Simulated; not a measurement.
Here is the system:

BeTe:
```yaml
crystal:
  lattice:
    - [0.00000, 2.67994, 2.67994]
    - [2.67994, 0.00000, 2.67994]
    - [2.67994, 2.67994, 0.00000]
  atoms:
    - { symbol: Be, position: [0.00000, 0.00000, 0.00000] }
    - { symbol: Te, position: [0.50000, 0.50000, 0.50000] }
```

This is the PBE-relaxed structure.

Question: All from PBE in a plane-wave PAW code, unless another level is named. Estimate the electronic character.

Answer: metallic (no gap).

Question: Next, the formation energy from the elements (no fitted shifts)?

Answer: 0.15 eV/atom.

Question: Next, the density of states at the Fermi level?

Answer: 0.32 states/eV per atom (mean over ±0.08 eV).

Space group Fm-3m (rock salt). The start of the workflow was typed in or built on a structure type; neither database checked (COD, Materials Project) lists it. COD files the formula under space group No. 216, so this cell is another polymorph or a model. Its standing as an ambient phase is unchecked. The PBE relaxation kept the symmetry of its start; its stability against distortions is not shown here. Its formation energy is positive at this level, so the cell may be metastable or incomplete. The references are the lowest solids computed at this level, not always the standard phases. Scalar-relativistic: spin–orbit coupling is off unless named, which matters more the heavier the elements.

Potentials: the later of the program's two PAW sets.
